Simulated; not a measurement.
Phonons of a relaxed structure of W by density-functional perturbation theory (low response-accuracy setting, no LO–TO term) at Γ and zone-boundary points with q components 0 or ½ of the primitive reciprocal vectors. Level of theory: PBE (plane waves to 420 eV, PAW, scalar-relativistic). Γ-centred k-mesh 20×20×20, Fermi–Dirac smearing 0.05 eV. The values are rounded to 5 cm⁻¹; in metals and narrow-gap cells they move by 10 % and more with mesh and smearing.

```
CELL_PARAMETERS angstrom
     -1.59183     1.59183     1.59183
      1.59183    -1.59183     1.59183
      1.59183     1.59183    -1.59183
ATOMIC_POSITIONS crystal
  W  0.00000 0.00000 0.00000
```

Space group Im-3m (No. 229), bcc (W type).

```
q            wavenumbers (cm⁻¹; i marks imaginary)
-----------  -------------------------------------
Γ                                           0 (×3)
N (½, 0, 0)                          135, 145, 215
H (½, ½, ½)                               180 (×3)
```

No instability shows at these points (nothing beyond 15i cm⁻¹, the threshold used here). Other wavevectors were not sampled, so this does not prove stability.

No spin polarisation in the result.
